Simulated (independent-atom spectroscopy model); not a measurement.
Simulated: specular X-ray reflectivity by Parratt recursion with Névot-Croce roughness and Henke factors; no beam divergence or background; θ is the grazing angle of incidence, not 2θ. Photon energy 17479.3 eV (λ = 0.7093 Å).

Question: A film of ZrN lies on SiC (density 3.21 g/cm³, roughness 0.49 nm). What thickness, density and surface roughness give this curve?

(θ (°), log₁₀ R): (0.080, -0.01), (0.110, -0.01), (0.140, -0.05), (0.170, -0.36), (0.200, -1.96), (0.230, -1.39), (0.260, -1.81), (0.290, -2.94), (0.320, -2.34), (0.350, -2.41), (0.380, -3.18), (0.410, -3.49), (0.440, -3.02), (0.470, -3.25), (0.500, -4.34), (0.530, -4.02), (0.560, -3.67), (0.590, -3.99), (0.620, -5.57), (0.650, -4.56), (0.680, -4.29), (0.710, -4.66), (0.740, -6.38), (0.770, -5.10), (0.800, -4.89), (0.830, -5.27), (0.860, -6.30), (0.890, -5.61), (0.920, -5.46), (0.950, -5.82), (0.980, -6.43), (1.010, -6.10), (1.040, -6.02), (1.070, -6.33), (1.100, -6.71), (1.130, -6.57), (1.160, -6.56), (1.190, -6.81), (1.220, -7.06), (1.250, -7.05)

Answer: The curve was made with thickness 16.8 nm, density 6.77 g/cm³ and roughness 0.8 nm. In a fit the fringe spacing fixes the thickness, the fringe contrast, and the critical angle where the film's is the higher one, the density, and the decay at high angle the roughness. Three successive clear minima on this grid, from 0.86° to 1.1°, give λ/(2Δsin θ) ≈ 17 nm without a refraction correction.
